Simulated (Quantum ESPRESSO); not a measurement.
**Electric field gradients in CaH₂**

```
CELL_PARAMETERS angstrom
      5.89884     0.00000     0.00000
      0.00000     3.56829     0.00000
      0.00000     0.00000     6.77455
ATOMIC_POSITIONS crystal
  Ca 0.73949 0.25000 0.61078
  Ca 0.26051 0.75000 0.38922
  Ca 0.76051 0.75000 0.11078
  Ca 0.23949 0.25000 0.88922
  H  0.47414 0.25000 0.17714
  H  0.52586 0.75000 0.82286
  H  0.02586 0.75000 0.67714
  H  0.97414 0.25000 0.32286
  H  0.64453 0.75000 0.42752
  H  0.35547 0.25000 0.57248
  H  0.85547 0.25000 0.92752
  H  0.14453 0.75000 0.07248
```
The cell comes from the Materials Project (a computed structure). It is CaH2 in Pnma; whether this form has been observed was not checked. Stability against distortions was not tested.

Convention: |Vzz| is the largest principal value, η_Q = (Vxx − Vyy)/Vzz, |C_Q| = |eQVzz/h|. Cores are frozen. Ca had no test against all-electron runs. Where η passes 0.9 the sign of Vzz means little.

Quadrupole moments taken as inputs (sizes, barn, from the tables of PySCF and pymatgen): ⁴³Ca 0.0408, ²H 0.00286.

**Question.** What do the calculations give at each independent site (field gradients by a PBE PAW density (pw.x of a modified build of Quantum ESPRESSO, JTH datasets) with the all-electron reconstruction of Petrilli and co-workers, 30 Ha, k-mesh 4×6×4 through Γ)?

**Answer.** 
```json
[
 {"site": "Ca (atoms 1, 2, 3, 4)", "site symmetry": "m", "Vzz (10²¹ V/m²)": "1.18", "η_Q": "0.91", "∣C_Q∣ (MHz)": "1.17 (⁴³Ca)"},
 {"site": "H1 (atoms 5, 6, 7, 8)", "site symmetry": "m", "Vzz (10²¹ V/m²)": "under 0.2", "η_Q": "–", "∣C_Q∣ (MHz)": "under 0.013 (²H)"},
 {"site": "H2 (atoms 9, 10, 11, 12)", "site symmetry": "m", "Vzz (10²¹ V/m²)": "under 0.2", "η_Q": "–", "∣C_Q∣ (MHz)": "under 0.013 (²H)"}
]
```
